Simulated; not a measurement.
**Rb2MoO2F4: ¹⁷O NMR of the central transition**

Cell: a computed structure from the Materials Project (it need not be an observed phase), taken as it stands.

```cif
data_Rb2MoO2F4
_symmetry_space_group_name_H-M 'Ama2'
_symmetry_Int_Tables_number 40
_cell_length_a 7.2045
_cell_length_b 14.6795
_cell_length_c 6.1632
_cell_angle_alpha 90.000
_cell_angle_beta 90.000
_cell_angle_gamma 90.000
loop_
_atom_site_label
_atom_site_type_symbol
_atom_site_symmetry_multiplicity
_atom_site_Wyckoff_symbol
_atom_site_fract_x
_atom_site_fract_y
_atom_site_fract_z
Rb1 Rb 4 b 0.7500 0.0556 0.4970
Rb3 Rb 4 b 0.7500 0.7348 0.4860
Mo Mo 4 b 0.7500 0.3866 0.5023
O O 8 c 0.0623 0.1171 0.1842
F11 F 4 b 0.7500 0.0172 0.9569
F13 F 8 c 0.9292 0.8797 0.7374
F17 F 4 b 0.7500 0.2516 0.4631
```

One atom of each set is listed; the run and its k-mesh use a cell of 18 atoms with edges of 7.20, 7.96, 7.96 Å.

The numbers come from a DFT calculation (r2SCAN, plane waves and PAW, scalar-relativistic, 500 eV cutoff, Γ-centred 3×4×4 k-points, Fermi–Dirac smearing 0.02 eV).

¹⁷O has I = 5/2 and Q = -25.58 mb (Pyykkö 2018); at 28.2 T its Larmor frequency is ν₀ = 162.8 MHz. Only the quadrupole interaction is simulated: positions count from each site's isotropic chemical shift, and J coupling is left out, as are shift anisotropy and dipolar coupling, which fast spinning averages.

**Question.** Give C_Q, η, the quadrupolar product P_Q = |C_Q|(1 + η²/3)^½, the second-order isotropic shift and the breadth of the pattern (fast magic-angle spinning) for each O site.

**Answer.** 

```csv
site,first shell,C_Q (MHz),η,P_Q (MHz),δ_QIS (ppm),breadth (kHz)
O,1 Mo at 1.76 Å; also 3 Rb at 3.09–3.16 Å,-3.50,0.29,3.55,-2.85,1.06
```

δ_QIS = −(ν_Q²/30ν₀²)[I(I+1) − 3/4](1 + η²/3) × 10⁶ ppm with ν_Q = 3|C_Q|/[2I(2I−1)]; it falls as 1/B₀² in ppm, and the breadth as 1/B₀ in kHz.

At this cell the r2SCAN pressure is -5 GPa, so with r2SCAN the cell would shrink if it were relaxed. The entry's cell may itself be off. The largest force is 1.7 eV/Å, so the atoms aren't at the calculated equilibrium and relaxing them would move these values. Without spin–orbit coupling (the program notes it for Mo) the gradients can shift by some per cent, and by up to a factor of two, as the program warns.

Run time: the run behind this (18 atoms in its input) took 56 s of wall time on one thread of Intel Xeon 6975P-C (Granite Rapids). Launch command: `dft run input.yaml --threads 1 --pin off --max-ram 2560MiB --backend cpu --events-out ev --progress --plain --runs-dir out`. The host was shared, and the program was a development build.
